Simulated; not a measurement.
InP (zinc blende), relaxed and computed with several functionals (plane waves, PAW).

| functional | a (Å) | gap (eV) | ΔH_f (eV/atom) | B₀ by P(V) fit (GPa) | K_Hill (GPa) | G_Hill (GPa) | highest Γ mode, no LO–TO term (cm⁻¹) | electron conductivity mass (mₑ) | Θ_D (K) |
|---|---|---|---|---|---|---|---|---|---|
| LDA | 5.827 | 0.58 | -0.21 | 71.2 | 71.3 | 34.0 | 304 | 0.046 | 301 |
| r²SCAN | 5.907 | 1.03 | -0.38 | 68.2 | 68.4 | 34.3 | 296 | 0.074 | 304 |
| PBE | ___ | ___ | ___ | ___ | ___ | ___ | ___ | ___ | ___ |

**Question.** Complete the blanks.

**Answer.** 
- PBE, a (Å): 5.959
- PBE, gap (eV): 0.44
- PBE, ΔH_f (eV/atom): -0.24
- PBE, B₀ by P(V) fit (GPa): 59.2
- PBE, K_Hill (GPa): 59.6
- PBE, G_Hill (GPa): 31.3
- PBE, highest Γ mode, no LO–TO term (cm⁻¹): 284
- PBE, electron conductivity mass (mₑ): 0.036
- PBE, Θ_D (K): 291

All cells were relaxed under the symmetry of their starts (and spin orders); stability against distortions was not tested throughout. Spin–orbit coupling is left out wherever it is not named.

Potentials: the later of the program's two PAW sets.

The program is a plane-wave DFT code.

Formation energies count from the lowest solids of the elements computed at the same level, not from gases.
